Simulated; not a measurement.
**Question.** Each is relaxed and computed with DFT-PBE with PAW potentials. Which is the only metal?
A. HfSiO4, I4_1/amd (Hf on 4a, Si on 4b, O on 16h)
B. HfS2, rutile
C. HfO2, fluorite
D. HfGe2, P4/mmm (Ge on 2f, Hf on 1b)

**Answer.** D, HfGe2, P4/mmm (Ge on 2f, Hf on 1b). HfGe2: metal; HfSiO4: gap 5.31 eV (indirect); HfO2: gap 3.75 eV (direct); HfS2: gap 0.44 eV. Constructed cells (a structure type filled with these elements, in neither database checked): HfGe2, P4/mmm (Ge on 2f, Hf on 1b); HfS2, rutile. Not the usual ambient phase: HfO2, fluorite. All cells were relaxed under the symmetry of their starts (and spin orders); stability against distortions was not tested throughout. Rows with no word on spin ran without spin polarisation. Spin–orbit coupling is left out wherever it is not named.

Potentials: the later of the program's two PAW sets.
